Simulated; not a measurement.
TiO₂ (rutile, space group No. 136) at seven volumes, DFT-LDA with PAW potentials, shape and atoms relaxed at each. One row is withheld.

```tsv
V (Å³/atom)	P (GPa)	gap on the k-mesh (eV)
9.152	28.62	1.98
9.453	17.43	1.93
9.755	7.97	1.89
10.057	-0.01	1.86
10.358	-6.65	1.85
10.660	?	?
10.962	-16.46	1.88
```

Q: Fit the shown pressures and predict the withheld one.

A: P = (3/2)B₀(x^(7/2) − x^(5/2))[1 + (3/4)(B′ − 4)(x − 1)] with x = (V₀/V)^(2/3). Least squares on the six rows gives V₀ = 10.058 Å³/atom, B₀ = 239 GPa, B′ = 5.10. At V = 10.660, x = 0.9620 and P = -11.98 GPa. The run itself gave -12.09 GPa.

Q: Do the same for the gap.

A: A parabola in y = ln(V/V₀) gives E_g = 1.86 + (-0.5)y + (8)y² eV; at y = 0.0581 that is 1.86 eV. The run gave 1.85 eV.

Space group P4_2/mnm (rutile). Symmetry was held in the LDA relaxation; phonons on a q-mesh show weakly imaginary modes. The run is not spin-polarised.

Potentials: the later of the program's two PAW sets.
